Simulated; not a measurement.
Consider the following.

AlIr:
```
CELL_PARAMETERS angstrom
      1.42706    -4.80592     0.00000
      1.42706     4.80592     0.00000
      0.00000     0.00000     4.20182
ATOMIC_POSITIONS crystal
  Al 0.65007 0.34993 0.25000
  Ir 0.91186 0.08814 0.25000
  Al 0.34993 0.65007 0.75000
  Ir 0.08814 0.91186 0.75000
```

This is the PBEsol-relaxed structure.

Task: All from plane-wave PAW PBEsol, unless another level is named. Predict the formation energy from the elements (no fitted shifts).

Result: -0.53 eV/atom.

Task: Next, the density of states at the Fermi level?

Result: 0.62 states/eV per atom (mean over ±0.08 eV).

Space group Cmcm. The start of the workflow was typed in or built on a structure type; neither database checked (COD, Materials Project) lists it. Its standing as an ambient phase is unchecked. Symmetry was held in the PBEsol relaxation; whether a distortion lowers the energy is not shown. No spin polarisation was allowed. The references are the lowest solids computed at this level, not always the standard phases. Scalar-relativistic: spin–orbit coupling is off unless named, which matters more the heavier the elements.

Potentials: the earlier of the program's two PAW sets. The files were generated under PBE; for other functionals the program regenerates the frozen cores, and for LDA and PBEsol the local potential too.
